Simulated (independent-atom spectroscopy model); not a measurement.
## X-ray reflectivity of HfN / Be / NiO / MgO

Calculated: specular X-ray reflectivity by Parratt recursion with Névot-Croce roughness and Henke factors; no beam divergence or background; θ is the grazing angle of incidence, not 2θ. Photon energy 8047.8 eV; layers from the top.

```
layer  density (g/cm³)  thickness (nm)  roughness of its top (nm)
  HfN            12.45            41.6                       0.94
   Be             1.66            51.6                        0.5
  NiO             5.74              43                       0.79
  MgO             3.58       substrate                       0.36
```

```csv
θ (°),log₁₀ R
0.06,-0.01
0.07,-0.01
0.08,-0.01
0.09,-0.01
0.1,-0.02
0.11,-0.02
0.12,-0.02
0.13,-0.02
0.14,-0.02
0.15,-0.02
0.16,-0.03
0.17,-0.03
0.18,-0.03
0.19,-0.03
0.2,-0.03
0.21,-0.04
0.22,-0.04
0.23,-0.04
0.24,-0.04
0.25,-0.05
0.26,-0.05
0.27,-0.05
0.28,-0.06
0.29,-0.06
0.3,-0.06
0.31,-0.07
0.32,-0.07
0.33,-0.08
0.34,-0.08
0.35,-0.09
0.36,-0.09
0.37,-0.10
0.38,-0.11
0.39,-0.12
0.4,-0.14
0.41,-0.16
0.42,-0.18
0.43,-0.23
0.44,-0.30
0.45,-0.41
0.46,-0.53
0.47,-0.62
0.48,-0.73
0.49,-0.98
0.5,-1.00
0.51,-0.91
0.52,-0.97
0.53,-1.15
0.54,-1.39
0.55,-1.47
```

The reflectivity stays below one half from 0.45° on. Away from its ends the grid shows 1 minimum deeper than 0.02 in log₁₀ R, and log₁₀ R is -1.5 at 0.55°. Above the critical angle this step would barely resolve the fastest fringes.
